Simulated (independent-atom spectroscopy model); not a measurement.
**Photoelectron survey of NdSi₂Pd₂**

Material: NdSi₂Pd₂, density 7.855 g/cm³ (from a cell in the Crystallography Open Database). Simulated without chemical shifts from Dirac-Slater cross sections, dipole angular factors and TPP-2M paths; analyser transmission is flat. The TPP-2M gap parameter is set to 0, which shortens the paths if the solid is an insulator. Listed are full shells bound by more than 14 eV, with kinetic energy above 150 eV and area above 1 % of the strongest (a doublet is listed only if both partners pass the cuts on binding and kinetic energy, and then whole if its stronger partner passes 1 %); Auger lines and the 2s levels of N, O and F are left out, and shallow levels are bands in real solids.

Conditions: photon energy 1486.7 eV, 45° between source and analyser.

```tsv
binding energy (eV)	assignment	relative intensity
21.1	Nd 5p	3.9
37.5	Nd 5s	1.3
50.9	Pd 4p3/2	13.5
55.7	Pd 4p1/2	7.0
87.1	Pd 4s	6.1
99.2	Si 2p3/2	6.3
99.8	Si 2p1/2	3.2
120.5	Nd 4d	44.5
149.7	Si 2s	9.4
224.6	Nd 4p3/2	16.4
243.3	Nd 4p1/2	7.7
319.2	Nd 4s	6.0
335.2	Pd 3d5/2	92.9
340.5	Pd 3d3/2	63.8
532.3	Pd 3p3/2	62.9
559.9	Pd 3p1/2	31.0
671.6	Pd 3s	19.8
980.4	Nd 3d5/2	100.0
1003.3	Nd 3d3/2	67.6
```
